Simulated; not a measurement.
Input:

Input:
```yaml
crystal:
  lattice:
    - [0.0, 1.9148674885, 1.9148674885]
    - [1.9148674885, 0.0, 1.9148674885]
    - [1.9148674885, 1.9148674885, 0.0]
  atoms:
    - { symbol: Ir, position: [0.0, 0.0, 0.0] }
kpoints:
  mp_grid: { grid: [18, 18, 18] }
basis: { xc_grid: 2 }
hamiltonian:
  xc: pbesol
  pseudopotentials: { paw: { folder: ./paw }, kind: paw }
scf:
  occupations: { method: gaussian, width: 0.1 }
relax:
  f_tol: 0.01
  max_steps: 60
  cell: { stress_tol: 0.015 }
output: { eigenvalues: true }
```

Output (shortened):

```
Pseudopotential: Ir, paw, valence charge 17
Functional definition: PBEsol
Crystal: 1 atoms, lattice volume = 14.043 Å³
Basis set: ecut = 420 eV, 283 PW (Γ), exchange–correlation on 40×40×40 points (8 copies of the dense FFT grid, shifted against one another)
Bands: 13, of which v1, the nominal top of the filled ones, is band 9 counted from 1 (8 counted from 0)
Symmetry: 48 space group operations
Space group: Fm-3m (ITA 225), of the structure as read, at distance tolerance 2.4e-5 Å
k-points: 195 of 5832
SCF iter   1: F=—  HF=-11800.553785 eV  |F-HF|=—  |Δ(HF+E_count)|=         —  Δρ=5.26e-2  dr2=2.90e-1  ethr=3.10e-3  ⟨swp⟩=5.0  Hψ=13055  notcnv=0
preconditioner: auto → none
SCF iter   2: F=—  HF=-11800.451504 eV  |F-HF|=—  |Δ(HF+E_count)|=   1.02e-1  Δρ=1.63e-2  dr2=8.14e-3  ethr=1.71e-3  ⟨swp⟩=2.6  Hψ=5525  notcnv=0  defer=80
SCF iter   3: F=—  HF=-11800.448723 eV  |F-HF|=—  |Δ(HF+E_count)|=   2.78e-3  Δρ=7.47e-3  dr2=1.77e-3  ethr=4.79e-5  ⟨swp⟩=1.2  Hψ=2814  notcnv=0  defer=80
SCF iter   4: F=—  HF=-11800.448044 eV  |F-HF|=—  |Δ(HF+E_count)|=   6.79e-4  Δρ=2.03e-4  dr2=1.83e-6  ethr=1.04e-5  ⟨swp⟩=1.0  Hψ=2455  notcnv=0  defer=80
SCF iter   5: F=—  HF=-11800.448040 eV  |F-HF|=—  |Δ(HF+E_count)|=   4.10e-6  Δρ=3.48e-5  dr2=9.31e-8  ethr=5.88e-10  ⟨swp⟩=7.6  Hψ=12969  notcnv=0
SCF iter   6: F=-11800.448040 eV  HF=-11800.448040 eV  |F-HF|=1.09e-11  |Δ(HF+E_count)|=   3.15e-8  Δρ=1.68e-6  dr2=1.30e-10  ethr=5.48e-10  ⟨swp⟩=2.8  Hψ=9169  notcnv=0
SCF 1 converged in 6 iterations: F = -11800.448040 eV  dr2 = 1.30e-10
relax step   1: F+E_penalty+E_count = -11800.44804004 eV  Δ(F+E_penalty+E_count) = +0.000e0 eV  max|allowed force component| = 0.000e0 eV/Å  Δτ_max = 0.0000 Å  P = +0.101 GPa  Ω = 14.043 Å³  (6 SCF iters, dr2 threshold 1.00e-7 eV, accepted)
Crystal: 1 atoms, lattice volume = 14.053 Å³
iter 1 solved again at ethr=2.88e-10 eV; its pass at ethr=3.10e-3 eV (dr2=4.90e-8 eV) is discarded
SCF iter   1: F=—  HF=-11800.448032 eV  |F-HF|=—  |Δ(HF+E_count)|=         —  Δρ=3.14e-5  dr2=8.77e-8  ethr=2.88e-10  ⟨swp⟩=3.2  Hψ=17787  notcnv=0
preconditioner: auto → none
SCF iter   2: F=-11800.448033 eV  HF=-11800.448033 eV  |F-HF|=5.11e-9  |Δ(HF+E_count)|=   2.01e-7  Δρ=1.20e-5  dr2=5.22e-9  ethr=1.51e-10  ⟨swp⟩=2.8  Hψ=8844  notcnv=0
SCF 2 converged in 2 iterations: F = -11800.448033 eV  dr2 = 5.22e-9
relax step   2: F+E_penalty+E_count = -11800.44803262 eV  Δ(F+E_penalty+E_count) = +7.418e-6 eV  max|allowed force component| = 0.000e0 eV/Å  Δτ_max = 0.0000 Å  P = -0.180 GPa  Ω = 14.053 Å³  energy of the carried Pulay correction = -4.896e-6 eV  (2 SCF …
Crystal: 1 atoms, lattice volume = 14.046 Å³
iter 1 solved again at ethr=6.36e-11 eV; its pass at ethr=3.10e-3 eV (dr2=1.08e-8 eV) is discarded
SCF iter   1: F=—  HF=-11800.448039 eV  |F-HF|=—  |Δ(HF+E_count)|=         —  Δρ=1.46e-5  dr2=2.89e-8  ethr=6.36e-11  ⟨swp⟩=3.0  Hψ=17911  notcnv=0
preconditioner: auto → none
SCF iter   2: F=—  HF=-11800.448039 eV  |F-HF|=—  |Δ(HF+E_count)|=   1.98e-7  Δρ=2.50e-6  dr2=3.05e-10  ethr=6.36e-11  ⟨swp⟩=2.0  Hψ=3911  notcnv=0
SCF iter   3: F=—  HF=-11800.448039 eV  |F-HF|=—  |Δ(HF+E_count)|=  1.27e-11  Δρ=1.12e-6  dr2=5.20e-11  ethr=1.79e-12  ⟨swp⟩=2.8  Hψ=4286  notcnv=0
SCF iter   4: F=-11800.448039 eV  HF=-11800.448039 eV  |F-HF|=1.82e-12  |Δ(HF+E_count)|=  2.91e-11  Δρ=7.10e-8  dr2=1.45e-13  ethr=1.00e-12  ⟨swp⟩=4.0  Hψ=10068  notcnv=0
SCF 3 converged in 4 iterations: F = -11800.448039 eV  dr2 = 1.45e-13
relax step   3: F+E_penalty+E_count = -11800.44803944 eV  Δ(F+E_penalty+E_count) = +5.985e-7 eV  max|allowed force component| = 0.000e0 eV/Å  Δτ_max = 0.0000 Å  P = +0.000 GPa  Ω = 14.046 Å³  energy of the carried Pulay correction = -1.761e-6 eV  (4 SCF iters, accepted)
Crystal: 1 atoms, lattice volume = 14.046 Å³
iter 1 solved again at ethr=1.00e-7 eV; its pass at ethr=3.10e-3 eV (dr2=1.70e-5 eV) is discarded
SCF iter   1: F=—  HF=-11800.448039 eV  |F-HF|=—  |Δ(HF+E_count)|=         —  Δρ=2.74e-7  dr2=5.67e-12  ethr=1.00e-7  ⟨swp⟩=3.0  Hψ=19862  notcnv=0
preconditioner: auto → none
SCF iter   2: F=—  HF=-11800.448039 eV  |F-HF|=—  |Δ(HF+E_count)|=   8.97e-7  Δρ=2.25e-7  dr2=6.42e-12  ethr=3.34e-14 (applied; sched 1.00e-12)  ⟨swp⟩=3.5  Hψ=6162  notcnv=0
SCF iter   3: F=—  HF=-11800.448039 eV  |F-HF|=—  |Δ(HF+E_count)|=  1.09e-11  Δρ=1.05e-7  dr2=1.32e-12  ethr=3.78e-14 (applied; sched 1.00e-12)  ⟨swp⟩=2.0  Hψ=3403  notcnv=0
SCF iter   4: F=-11800.448039 eV  HF=-11800.448039 eV  |F-HF|=5.46e-12  |Δ(HF+E_count)|=  3.64e-12  Δρ=1.32e-8  dr2=9.01e-15  ethr=1.00e-12  ⟨swp⟩=4.0  Hψ=8056  notcnv=0
SCF 4 converged in 4 iterations: F = -11800.448039 eV  dr2 = 9.01e-15
relax step   4: F+E_penalty+E_count = -11800.44803944 eV  Δ(F+E_penalty+E_count) = +0.000e0 eV  max|allowed force component| = 0.000e0 eV/Å  Δτ_max = 0.0000 Å  P =  0.000 GPa  Ω = 14.046 Å³  stress off target by 2.10e-5 GPa  SCF on the basis re-selected at …
basis re-selected at this cell: Δ(F+E_penalty+E_count) = +0.000e0 eV, ΔP =  0.000 GPa vs the last step
SCF converged after 4 iterations
Stability not checked: this state was not tested for a lower state beside it, because too few of the mixer's solves of this state at the end of the SCF gave a …
Free energy (F): -11800.448039 eV
Harris-Foulkes:  -11800.448039 eV  (|F-HF|=5.46e-12)
Internal energy: -11800.443062 eV  (E = F + TS)
E sigma→0 (E₀):  -11800.445551 eV
Entropy (-TS):   -0.004977 eV (-4.977 meV/atom)
Fermi energy:    25.901819 eV
--- Per-component energies (eV) ---
  E_band       = -82.592111
  E_kinetic    = 540.476116
  E_local      = -1091.745809  (includes V_loc(G=0)·N_el)
  E_nonlocal   = 193.045253
  E_hartree    = 407.641919
  E_xc         = -229.367968
  E_vxc        = -256.821479  (∫ρ·V_xc dr)
  E_paw        = -9129.955734  (= ΣΔE_a)
  E_vpaw       = -282.830394  (= ΣTr[D̂ρ^β])
  E_aug_tail   = 0.000361  (compensation charges beyond the density's cutoff)
  E_ewald      = -2490.802547
  E_core_change = 0.265348  (= ΣΔE_core)
  E_smearing   = -0.004977  (= −TS)
  E_closure    =  0.000000  (closes the sum)
  Σ components = -11800.448039   (vs F -11800.448039, Δ=0.00e0)
  [band-id]    e_kinetic+e_local+e_nonlocal+2·e_hartree+e_vxc+e_vpaw+e_augmentation_tail = -82.592115   (vs E_band -82.592111, Δ=-3.51e-6)
--- Forces (eV/Å), atoms counted from 1 ---
  atom   1  Ir     0.00000000     0.00000000     0.00000000
  max |Σ_I F_I| component: 0.0 eV/Å
--- Stress (GPa, compression-positive) ---
       -0.000021       0.000000       0.000000
        0.000000      -0.000021       0.000000
        0.000000       0.000000      -0.000021
  P = ⅓ Tr σ =  0.0000 GPa ( 0.000 kbar)
--- Band table (eV; the first three rows and the last of 195) ---
  k-point 0: bands = ["-67.1165", "-23.4944", "-23.4944", "-23.4944", "14.5999", "21.9156", "21.9156", "21.9156", "24.6649", "24.6649", "39.4152", "44.9497", "44.9497"]
  k-point 1: bands = ["-67.1144", "-23.5199", "-23.4979", "-23.4979", "14.7395", "21.8396", "21.9763", "21.9763", "24.6242", "24.6242", "39.6582", "44.2959", "45.1825"]
  k-point 2: bands = ["-67.1085", "-23.5931", "-23.5079", "-23.5079", "15.1436", "21.6445", "22.1353", "22.1353", "24.5352", "24.5352", "40.3265", "42.9657", "45.8620"]
  k-point 194: bands = ["-67.0258", "-24.0721", "-23.9912", "-23.8036", "19.4293", "20.4009", "21.4708", "24.1330", "27.3833", "34.0486", "34.2276", "35.5083", "39.2059"]
--- Relaxed structure (3 steps of the walk, 2 accepted, 1 SCFs on fresh bases) ---
  F+E_penalty+E_count = -11800.44803944 eV   max|allowed force component| = 0.000e0 eV/Å   (the final SCF, on the basis selected at the relaxed cell)
  cell:  # Å, volume = 14.0462 Å³
    - [0.0, 1.9150346019361553, 1.9150346019361553]
    - [1.9150346019361553, 0.0, 1.9150346019361553]
    - [1.9150346019361553, 1.9150346019361553, 0.0]
  atoms:
    - { symbol: Ir, position: [0.0, 0.0, 0.0] }
```

Cost: very roughly 10 core-seconds on shared cores.

The cell was relaxed with PBEsol under the symmetry of its start. The run is not spin-polarised. Scalar-relativistic: spin–orbit coupling is off unless named, which matters more the heavier the elements.

Potentials: the earlier of the program's two PAW sets. The files were generated under PBE; for other functionals the program regenerates the frozen cores, and for LDA and PBEsol the local potential too.

The program is a plane-wave DFT code.
